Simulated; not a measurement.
AgI:
```yaml
crystal:
  lattice:
    - [0.00000, 3.28826, 3.28826]
    - [3.28826, 0.00000, 3.28826]
    - [3.28826, 3.28826, 0.00000]
  atoms:
    - { symbol: Ag, position: [0.75000, 0.75000, 0.75000] }
    - { symbol: I, position: [0.00000, 0.00000, 0.00000] }
```

x, y and z are the axes in which the lattice vectors are written.

Question: Give the high-frequency dielectric tensor and the Born effective charge tensors of the independent atoms from DFPT, r²SCAN in a plane-wave PAW code.

Answer: 
ε∞:
```
4.63  0.00  0.00
0.00  4.63  0.00
0.00  0.00  4.63
```
Z* of atom 1 (Ag), rows: field, columns: displacement, in e:
```
1.23  0.00  0.00
0.00  1.23  0.00
0.00  0.00  1.23
```
Z* of atom 2 (I), rows: field, columns: displacement, in e:
```
-1.23   0.00   0.00
 0.00  -1.23   0.00
 0.00   0.00  -1.23
```

Static charges for comparison (Bader): Ag1 +0.35, I2 -0.35 e. Born charges measure polarisation by displacement and can exceed these by far.

Space group F-43m (zinc blende). The r²SCAN relaxation kept the symmetry of its start. The run is not spin-polarised. Spin–orbit coupling is left out wherever it is not named.

Potentials: the later of the program's two PAW sets.
